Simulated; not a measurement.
ZnSnP2 (chalcopyrite, I-42d) at seven volumes, LDA in a plane-wave PAW code, shape and atoms relaxed at each. One row is withheld.

```json
[
 {"V (Å³/atom)": "19.745", "P (GPa)": "9.13"},
 {"V (Å³/atom)": "20.396", "P (GPa)": "?"},
 {"V (Å³/atom)": "21.047", "P (GPa)": "2.55"},
 {"V (Å³/atom)": "21.698", "P (GPa)": "0.00"},
 {"V (Å³/atom)": "22.348", "P (GPa)": "-2.16"},
 {"V (Å³/atom)": "22.999", "P (GPa)": "-3.98"},
 {"V (Å³/atom)": "23.650", "P (GPa)": "-5.52"}
]
```

Question: Fit the shown pressures and predict the withheld one.

Answer: Third-order Birch–Murnaghan: P = (3/2)B₀(x^(7/2) − x^(5/2))[1 + (3/4)(B′ − 4)(x − 1)] with x = (V₀/V)^(2/3). Least squares on the six rows gives V₀ = 21.698 Å³/atom, B₀ = 78.01 GPa, B′ = 4.57. At V = 20.396, x = 1.0421 and P = 5.56 GPa. The run itself gave 5.56 GPa.

Symmetry was held in the LDA relaxation. Scalar-relativistic: spin–orbit coupling is off unless named, which matters more the heavier the elements.

Potentials: the later of the program's two PAW sets.
